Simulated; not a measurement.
PaCl$_{4}$: relaxation

The input file (plane waves):

```yaml
crystal:
  lattice:
    - [-4.24142, 4.24142, 3.82468]
    - [4.24142, -4.24142, 3.82468]
    - [4.24142, 4.24142, -3.82468]
  atoms:
    - { symbol: Cl, position: [0.361, 0.804, 0.557] }
    - { symbol: Cl, position: [0.804, 0.747, 0.443] }
    - { symbol: Cl, position: [0.747, 0.804, 0.943] }
    - { symbol: Cl, position: [0.804, 0.361, 0.057] }
    - { symbol: Cl, position: [0.639, 0.196, 0.443] }
    - { symbol: Cl, position: [0.196, 0.639, 0.943] }
    - { symbol: Cl, position: [0.253, 0.196, 0.057] }
    - { symbol: Cl, position: [0.196, 0.253, 0.557] }
    - { symbol: Pa, position: [0.125, 0.875, 0.25] }
    - { symbol: Pa, position: [0.875, 0.125, 0.75] }
  symmetry: { tolerance: 0.0003 }
kpoints:
  mp_grid: { grid: [6, 6, 6], shift: [0, 0, 0] }
magnetization:
  spin_polarized: false
scf:
  occupations: { method: fermi_dirac }
  lower_state_search: "off"
hamiltonian:
  pseudopotentials: { kind: paw }
  xc: r2scan
basis:
  ecutwfc: 500
  fft_grid_basis: typed
relax:
  max_steps: 60
  cell: { p_target: 0.0 }
  f_tol: 0.03
output:
  forces: true
  stress: true
  eigenvalues: true
  bader: true
  populations: true
  elf: true
  write_potential: true
  volumetric_format: npy
  dos:
    e_range: [-12, 8]
    de: 0.05
    projected: { site_lists: { Cl: [Cl], Pa: [Pa] } }
  write_density: true
checkpoint:
  read: saved_state
```

Run with:

```bash
dft run input.yaml --threads 2 --pin off --max-ram 2560MiB --backend cpu --events-out ev --progress --plain --runs-dir out
```

Origin of the cell: a known structure type with other elements, at an estimated volume, so it need not be a known compound.

The smearing width isn't typed, so it takes its default of 0.1 eV.

The saved state is a converged single point of the same cell.

Steps («new basis» is an SCF on plane waves selected anew at the same cell):

```json
{"step": "1", "ΔF (meV/atom)": "0.0", "max force component (eV/Å)": "0.243", "P (GPa)": "-0.41", "volume (Å³)": "275.22", "SCF iterations": "11", "step was": "accepted"}
{"step": "2", "ΔF (meV/atom)": "3.2", "max force component (eV/Å)": "0.297", "P (GPa)": "0.24", "volume (Å³)": "258.81", "SCF iterations": "8", "step was": "rejected"}
{"step": "3", "ΔF (meV/atom)": "-5.5", "max force component (eV/Å)": "0.043", "P (GPa)": "-0.18", "volume (Å³)": "268.54", "SCF iterations": "12", "step was": "accepted"}
{"step": "4", "ΔF (meV/atom)": "-5.8", "max force component (eV/Å)": "0.025", "P (GPa)": "0.19", "volume (Å³)": "266.76", "SCF iterations": "7", "step was": "accepted"}
{"step": "5", "ΔF (meV/atom)": "-5.8", "max force component (eV/Å)": "0.024", "P (GPa)": "-0.12", "volume (Å³)": "267.82", "SCF iterations": "7", "step was": "accepted"}
{"step": "6", "ΔF (meV/atom)": "-5.9", "max force component (eV/Å)": "0.000", "P (GPa)": "0.00", "volume (Å³)": "267.46", "SCF iterations": "7", "step was": "accepted"}
{"step": "7", "ΔF (meV/atom)": "-5.8", "max force component (eV/Å)": "0.000", "P (GPa)": "0.00", "volume (Å³)": "267.46", "SCF iterations": "5", "step was": "new basis"}
```

Step 1, with forces in eV/Å:

```xyz
10
Lattice="-4.241 4.241 3.825 4.241 -4.241 3.825 4.241 4.241 -3.825" Properties=species:S:1:pos:R:3:forces:R:3 pbc="T T T" step=1
Cl    4.241    0.484    2.325    0.000    0.243   -0.096
Cl    1.637    2.121    4.238   -0.243    0.000   -0.096
Cl    4.241    3.758    2.325    0.000   -0.243   -0.096
Cl   -1.637    2.121    4.238    0.243    0.000   -0.096
Cl    0.000    3.758    1.499    0.000   -0.243    0.096
Cl    5.879    2.121   -0.413   -0.243    0.000    0.096
Cl    0.000    0.484    1.499    0.000    0.243    0.096
Cl    2.604    2.121   -0.413    0.243    0.000    0.096
Pa    4.241   -2.121    2.869    0.000    0.000    0.000
Pa    0.000    6.362    0.956    0.000    0.000    0.000
```

Step 3, with forces in eV/Å:

```xyz
10
Lattice="-4.202 4.202 3.802 4.202 -4.202 3.802 4.202 4.202 -3.802" Properties=species:S:1:pos:R:3:forces:R:3 pbc="T T T" step=3
Cl    4.202    0.511    2.293    0.000    0.043    0.033
Cl    1.590    2.101    4.194   -0.043    0.000    0.033
Cl    4.202    3.691    2.293    0.000   -0.043    0.033
Cl   -1.590    2.101    4.194    0.043    0.000    0.033
Cl    0.000    3.691    1.509    0.000   -0.043   -0.033
Cl    5.793    2.101   -0.392   -0.043    0.000   -0.033
Cl    0.000    0.511    1.509    0.000    0.043   -0.033
Cl    2.612    2.101   -0.392    0.043    0.000   -0.033
Pa    4.202   -2.101    2.852    0.000    0.000    0.000
Pa    0.000    6.303    0.951    0.000    0.000    0.000
```

Step 4, with forces in eV/Å:

```xyz
10
Lattice="-4.194 4.194 3.792 4.194 -4.194 3.792 4.194 4.194 -3.792" Properties=species:S:1:pos:R:3:forces:R:3 pbc="T T T" step=4
Cl    4.194    0.518    2.293    0.000    0.025   -0.015
Cl    1.579    2.097    4.189   -0.025    0.000   -0.015
Cl    4.194    3.676    2.293    0.000   -0.025   -0.015
Cl   -1.579    2.097    4.189    0.025    0.000   -0.015
Cl    0.000    3.676    1.498    0.000   -0.025    0.015
Cl    5.772    2.097   -0.397   -0.025    0.000    0.015
Cl    0.000    0.518    1.498    0.000    0.025    0.015
Cl    2.615    2.097   -0.397    0.025    0.000    0.015
Pa    4.194   -2.097    2.844    0.000    0.000    0.000
Pa    0.000    6.291    0.948    0.000    0.000    0.000
```

Step 5, with forces in eV/Å:

```xyz
10
Lattice="-4.201 4.201 3.794 4.201 -4.201 3.794 4.201 4.201 -3.794" Properties=species:S:1:pos:R:3:forces:R:3 pbc="T T T" step=5
Cl    4.201    0.523    2.296    0.000   -0.024    0.008
Cl    1.577    2.100    4.194    0.024    0.000    0.008
Cl    4.201    3.678    2.296    0.000    0.024    0.008
Cl   -1.577    2.100    4.194   -0.024    0.000    0.008
Cl    0.000    3.678    1.498    0.000    0.024   -0.008
Cl    5.778    2.100   -0.399    0.024    0.000   -0.008
Cl    0.000    0.523    1.498    0.000   -0.024   -0.008
Cl    2.624    2.100   -0.399   -0.024    0.000   -0.008
Pa    4.201   -2.100    2.846    0.000    0.000    0.000
Pa    0.000    6.301    0.949    0.000    0.000    0.000
```

Step 7, with forces in eV/Å:

```xyz
10
Lattice="-4.198 4.198 3.795 4.198 -4.198 3.795 4.198 4.198 -3.795" Properties=species:S:1:pos:R:3:forces:R:3 pbc="T T T" step=7
Cl    4.198    0.521    2.296    0.000    0.000    0.000
Cl    1.578    2.099    4.193    0.000    0.000    0.000
Cl    4.198    3.677    2.296    0.000    0.000    0.000
Cl   -1.578    2.099    4.193    0.000    0.000    0.000
Cl    0.000    3.677    1.499    0.000    0.000    0.000
Cl    5.776    2.099   -0.398    0.000    0.000    0.000
Cl    0.000    0.521    1.499    0.000    0.000    0.000
Cl    2.619    2.099   -0.398    0.000    0.000    0.000
Pa    4.198   -2.099    2.846    0.000    0.000    0.000
Pa    0.000    6.297    0.949    0.000    0.000    0.000
```

| Property | Result |
| --- | --- |
| Free energy lowered by | 5.8 meV/atom |
| Volume change | -2.82 % |
| Final pressure | 0.00 GPa |
| Relaxation steps listed | 7 |
| Formation energy (elements under the same functional, gases as molecules, uncorrected) | -2.137 eV/atom |
| Gap on the mesh | none (metal) |

Caveats: no spin, though holes on the anions or broken bonds may carry moments; no spin-orbit coupling, though heavy elements are present; the relaxation held the start's symmetry, so the end may be a saddle point.

The run took 6.3 min on 2 threads of Arm Neoverse V1 (shared host), peak memory 1.4 GiB, from a saved density.
